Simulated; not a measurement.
Starting cell, MgS (rock salt):

```
CELL_PARAMETERS angstrom
      0.00000     5.22972     5.22972
      2.61486     0.00000     2.61486
      2.61486     2.61486     0.00000
ATOMIC_POSITIONS crystal
  Mg 0.25000 0.50000 0.50000
  Mg 0.75000 0.50000 0.50000
  S  0.00000 0.00000 0.00000
  S  0.50000 0.00000 0.00000
```

The atoms are displaced by Q × the pattern below (from a DFPT mode at L = (0.5, 0.0, 0.0), largest move 1; Q in Å), at fixed cell. (q is in reciprocal vectors of the primitive cell; the cell shown is doubled to hold the pattern.)

```
atom       x       y       z
----  ------  ------  ------
Mg1   -0.577   0.577   0.577
Mg2    0.577  -0.577  -0.577
```

Atoms not listed stay in place.

Calculation: PBE (plane waves to 420 eV, PAW, scalar-relativistic). k mesh 11×11×11 (Γ-centred), Fermi-Dirac smearing 0.05 eV. The energy includes the smearing's −TS. MgS was relaxed with its symmetry unable to fall. The relaxation of MgS began in P3_121 and ended in Fm-3m (rock salt). The zero of ΔE is the undisplaced structure.

Q: Estimate the ΔE (meV/cell) for Q (Å) = -0.280, -0.140, -0.093, -0.047, 0.047, 0.093, 0.187, 0.280.

A: 
```tsv
Q (Å)	ΔE (meV/cell)
-0.280	875
-0.140	220
-0.093	98
-0.047	25
0.047	25
0.093	98
0.187	391
0.280	875
```

(A displaced cell: forces are minus the slopes of the energy, force constants its curvatures, and phonons follow from these.)
